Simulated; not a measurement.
ZrO$_{2}$ in space group Pbca (No. 61; Zr on 8c, O on 8c, O on 8c), plane-wave PAW PBEsol, all energies at zero smearing, with the estimated change up to a 700 eV cutoff added, with one set of potentials and settings (totals compare only within such a set). Cell of 24 atoms (8 Zr, 16 O): -42046.164 eV.

```json
[
 {"element": "Zr", "reference phase": "Cmmm, 3 atoms in the cell", "E (eV/atom)": "-4128.6684"},
 {"element": "O", "reference phase": "C2/m, 4 atoms in the cell, spin-polarised", "E (eV/atom)": "-558.3609"}
]
```

Formation energy per atom, worked out: (-42046.164 − 8×(-4128.6684) − 16×(-558.3609))/24 = -3.460 eV/atom (-334 kJ per mol of atoms), at 0 K, without zero-point energy or fitted corrections.

The workflow started from a Materials Project entry (that database holds measured and hypothetical structures alike); the Crystallography Open Database copy checked does not list it. It is not the phase usual at ambient conditions (space group No. 14). Symmetry was held in the PBEsol relaxation; whether a distortion lowers the energy is not shown. No spin polarisation was allowed. The references are the lowest solids computed at this level, not always the standard phases (solids in place of the gases).

Potentials: the earlier of the program's two PAW sets. The files were generated under PBE; for other functionals the program regenerates the frozen cores, and for LDA and PBEsol the local potential too.
